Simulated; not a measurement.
**Polymorphs of NaTaO**

All numbers below come from DFT PBE, scalar-relativistic, plane waves, PAW. All cells share a 420 eV cutoff and Γ-centred k meshes spaced at most about 0.3 Å⁻¹ (about 0.25 or finer for metals, 2π included). No spin polarisation.

The zero of energy is the elements' standard structures at the same level (O₂ as a molecule); no fitted shifts are applied.

These are static total energies at zero pressure. Larger cells and other orderings weren't all tried, so the list isn't exhaustive. The k mesh leaves some 4 meV/atom of noise in the energy of each metallic cell. These runs have no spin–orbit coupling, which can matter for Ta. Kohn–Sham gaps at this level usually fall short of measured ones.

Invented guesses were relaxed alike, and ends that match in structure were merged. ΔE counts from the first row. Coordination counts O atoms around Na and Ta (those within 1.25 times the shortest such distance or 1.15 times the sum of covalent radii; the shortest distance is added where it is long for a bond). The ends were matched against large subsets of the Crystallography Open Database and the Materials Project, so a missing match doesn't prove that a structure is unreported.

```json
{"#": "1", "reached from": "YBrO type (R-3m)", "type and space group": "R-3m (No. 166)", "atoms": "6", "Å³/atom": "15.1", "coordination": "Na 3, Ta 3", "ΔE (meV/atom)": "0", "gap on mesh (eV)": "0.00", "in databases": "no match"}
{"#": "2", "reached from": "a cell proposed by chemical analogy", "type and space group": "P-3m1 (No. 164)", "atoms": "6", "Å³/atom": "15.1", "coordination": "Na 3, Ta 3", "ΔE (meV/atom)": "0", "gap on mesh (eV)": "0.00", "in databases": "no match"}
{"#": "3", "reached from": "PtSeS type (P3m1)", "type and space group": "P3m1 (No. 156)", "atoms": "3", "Å³/atom": "14.8", "coordination": "Na 3, Ta 3", "ΔE (meV/atom)": "234", "gap on mesh (eV)": "0.46", "in databases": "no match"}
{"#": "4", "reached from": "CaGaSi type (P-6m2)", "type and space group": "P-6m2 (No. 187)", "atoms": "3", "Å³/atom": "20.1", "coordination": "Na 6 from 3.5 Å, Ta 3", "ΔE (meV/atom)": "689", "gap on mesh (eV)": "0.00", "in databases": "no match"}
```

The first two are tied within the noise. The first: Space group R-3m (No. 166), trigonal, a = 3.026 Å, c = 34.245 Å. Na is surrounded by 3 O at 2.39 Å, 6 Na at 3.03 Å, 3 Ta at 3.40 Å and 3 Na at 3.61 Å; Ta is surrounded by 3 O at 2.17 Å, 9 Ta at 2.99–3.03 Å and 3 Na at 3.40 Å; around O lie 3 Ta at 2.17 Å and 3 Na at 2.39 Å. Its energy over the elements is −1.34 eV/atom. A negative formation energy is needed for stability but isn't enough: competing phases decide. An observed structure of this formula, if there is one, may be missing.

```xyz
6
Lattice="1.5130 0.8735 11.4151 -1.5130 0.8735 11.4151 0.0000 -1.7470 11.4151" Properties=species:S:1:pos:R:3 pbc="T T T"
Na    0.0000    0.0000   24.4111
Na    0.0000    0.0000    9.8342
Ta    0.0000    0.0000   29.7483
Ta    0.0000    0.0000    4.4970
O     0.0000    0.0000   19.6246
O     0.0000    0.0000   14.6208
```

The second: Space group P-3m1 (No. 164), trigonal, a = 3.026 Å, c = 11.418 Å. Na has 3 O at 2.39 Å, 6 Na at 3.03 Å, 3 Ta at 3.40 Å and 3 Na at 3.61 Å; Ta has 3 O at 2.17 Å, 9 Ta at 2.99–3.03 Å and 3 Na at 3.40 Å; O has 3 Ta at 2.17 Å and 3 Na at 2.39 Å. Counting O atoms around Na and Ta, the first and the second both have Na 3, Ta 3. Cells relaxed within their symmetry can be saddle points.

```xyz
6
Lattice="3.0258 0.0000 0.0000 -1.5129 2.6205 0.0000 0.0000 0.0000 11.4175" Properties=species:S:1:pos:R:3 pbc="T T T"
Na    1.5129    0.8735    4.1265
Na    0.0000    1.7470    7.2910
Ta    0.0000    1.7470    1.2104
Ta    1.5129    0.8735   10.2071
O     0.0000    0.0000    2.5017
O     0.0000    0.0000    8.9158
```
